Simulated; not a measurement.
A plane-wave DFT run (scalar-relativistic PAW potentials unless the input names others): input and command.

```yaml
crystal:
  lattice:
    - [0.0, 2.11763218, 2.11763218]
    - [2.11763218, 0.0, 2.11763218]
    - [2.11763218, 2.11763218, 0.0]
  atoms:
    - { symbol: Mg, position: [0.1264365079, 0.624521164, 0.624521164] }
    - { symbol: Mg, position: [0.624521164, 0.624521164, 0.624521164] }
    - { symbol: Mg, position: [0.624521164, 0.1264365079, 0.624521164] }
    - { symbol: Mg, position: [0.624521164, 0.624521164, 0.1264365079] }
    - { symbol: Hg, position: [0.0, 0.0, 0.0] }
    - { symbol: Au, position: [0.25, 0.25, 0.25] }
basis:
  ecutwfc: 420
kpoints:
  mp_grid: { grid: [8, 8, 8] }
hamiltonian:
  xc: pbe
scf:
  occupations: { method: gaussian, width: 0.1 }
  max_iter: 80
output:
  forces: true
  eigenvalues: true
  stress: true
```

```bash
dft run input.yaml --threads 1 --pin off --max-ram 2560MiB --backend cpu --events-out ev --progress --plain --runs-dir out
```

Abridged log:
```
Basis set: ecut = 420 eV, 339 PW (Γ), exchange–correlation on 48×48×48 points (8 copies of the dense FFT grid, shifted against one another)
Bands: 48, of which v1, the nominal top of the filled ones, is band 40 counted from 1 (39 counted from 0)
Symmetry: 24 space group operations
k-points: 29 of 512 (time reversal used)
SCF iter   1: F=—  HF=-34320.894451 eV  |F-HF|=—  |Δ(HF+E_count)|=         —  Δρ=6.14e-1  dr2=4.53e1  ethr=1.77e-3  ⟨swp⟩=9.3  Hψ=7345  notcnv=0  defer=7
SCF iter   2: F=—  HF=-34311.131171 eV  |F-HF|=—  |Δ(HF+E_count)|=    9.76e0  Δρ=3.01e-1  dr2=8.37e0  ethr=1.77e-3  ⟨swp⟩=4.8  Hψ=4330  notcnv=0  defer=76
SCF iter   3: F=—  HF=-34312.157642 eV  |F-HF|=—  |Δ(HF+E_count)|=    1.03e0  Δρ=1.46e-1  dr2=3.41e0  ethr=1.77e-3  ⟨swp⟩=4.4  Hψ=3324  notcnv=0  defer=79
SCF iter   4: F=—  HF=-34312.220510 eV  |F-HF|=—  |Δ(HF+E_count)|=   6.29e-2  Δρ=5.19e-2  dr2=4.21e-1  ethr=1.77e-3  ⟨swp⟩=4.0  Hψ=2786  notcnv=0  defer=71
SCF iter   5: F=—  HF=-34312.292520 eV  |F-HF|=—  |Δ(HF+E_count)|=   7.20e-2  Δρ=1.62e-2  dr2=1.94e-2  ethr=5.34e-4  ⟨swp⟩=3.5  Hψ=2517  notcnv=0  defer=71
SCF iter   6: F=—  HF=-34312.320681 eV  |F-HF|=—  |Δ(HF+E_count)|=   2.82e-2  Δρ=5.76e-3  dr2=4.17e-3  ethr=2.45e-5  ⟨swp⟩=2.2  Hψ=2650  notcnv=0  defer=42
automatic band count: iteration 6 solves 47 bands in place of 48: the levels show a gap, and the empty bands left out lie too high to hold charge; the band table lists the bands solved (type scf.n_extra_bands for more)
SCF iter   7: F=—  HF=-34312.320276 eV  |F-HF|=—  |Δ(HF+E_count)|=   4.05e-4  Δρ=2.68e-3  dr2=9.93e-4  ethr=5.27e-6  ⟨swp⟩=5.4  Hψ=3684  notcnv=0  defer=64
automatic band count: iteration 7 solves 48 bands in place of 47: the levels no longer show a gap clear of their residuals, so the SCF keeps every band
SCF iter   8: F=—  HF=-34312.320077 eV  |F-HF|=—  |Δ(HF+E_count)|=   1.99e-4  Δρ=9.80e-4  dr2=1.42e-4  ethr=1.26e-6  ⟨swp⟩=2.0  Hψ=1887  notcnv=0  defer=63
SCF iter   9: F=—  HF=-34312.320046 eV  |F-HF|=—  |Δ(HF+E_count)|=   3.09e-5  Δρ=3.22e-4  dr2=1.44e-5  ethr=1.80e-7  ⟨swp⟩=2.0  Hψ=1811  notcnv=0  defer=63
SCF iter  10: F=—  HF=-34312.320019 eV  |F-HF|=—  |Δ(HF+E_count)|=   2.74e-5  Δρ=3.13e-5  dr2=1.11e-7  ethr=1.82e-8  ⟨swp⟩=2.2  Hψ=1996  notcnv=0  defer=63
SCF iter  11: F=-34312.320019 eV  HF=-34312.320019 eV  |F-HF|=2.39e-9  |Δ(HF+E_count)|=   4.31e-8  Δρ=4.96e-6  dr2=2.42e-9  ethr=1.27e-10  ⟨swp⟩=12.4  Hψ=8033  notcnv=0
Error: refused after 11 iterations: one_centre_occupation = 4.12e0 (threshold 2.00e0); read on the Mg atom at site 3 (counted from 0), in its partial waves of l = 2. The loop had accepted its state. The figure is how many electrons the atom's PAW partial-wave expansion lays in one spin orbital inside its sphere. Of a state that the partial waves describe, at an atom whose sphere does not reach far into another's, it is at most what a level can hold: about one, and more with the corrected tetrahedra; the threshold leaves room over one. Most likely the run has filled a ghost state, a level that  ...
```

Task: The run was meant for a cell not far from equilibrium. Find the fault.

Result: The fault is a lattice far too small (lattice vectors times 0.529). Setting it back cures it. The SCF loop closed, but the program refused the state that it reached. A reference run of the cell with lattice vectors 0.0000 4.0017 4.0017; 4.0017 0.0000 4.0017; 4.0017 4.0017 0.0000 Å and the atoms in their places converged, and the end of its own relaxation has pressure -0.02 GPa, largest force 0.016 eV/Å, no gap on the mesh.

Time: 5.6 s on 1 thread of Oxide Virtual Turin-like Processor (Zen 5), on a shared host, peak memory 0.35 GiB.